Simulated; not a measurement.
Data:

FeCo:
```yaml
crystal:
  lattice:
    - [0.00000, 2.79476, 2.79476]
    - [2.79476, 0.00000, 2.79476]
    - [2.79476, 2.79476, 0.00000]
  atoms:
    - { symbol: Fe, position: [0.25000, 0.25000, 0.25000] }
    - { symbol: Fe, position: [0.00000, 0.00000, 0.00000] }
    - { symbol: Co, position: [0.50000, 0.50000, 0.50000] }
    - { symbol: Co, position: [0.75000, 0.75000, 0.75000] }
```
The run is spin-polarised.

This is the PBEsol-relaxed structure.

### Question
All from PBEsol in a plane-wave PAW code, unless another level is named. Give the magnetic order.

### Answer
ferromagnetic.

Space group Fd-3m. A made-up cell: these elements were put on the sites of a structure type; neither database checked (COD, Materials Project) lists it. It is not the phase usual at ambient conditions (space group No. 221). The PBEsol relaxation kept the symmetry of its start; its stability against distortions is not shown here. The final state is ferromagnetic, chosen from 4 collinear starts compared on coarse meshes (ties went to the first, and starts can fall back to one state), not a proven ground state.

Potentials: the later of the program's two PAW sets.
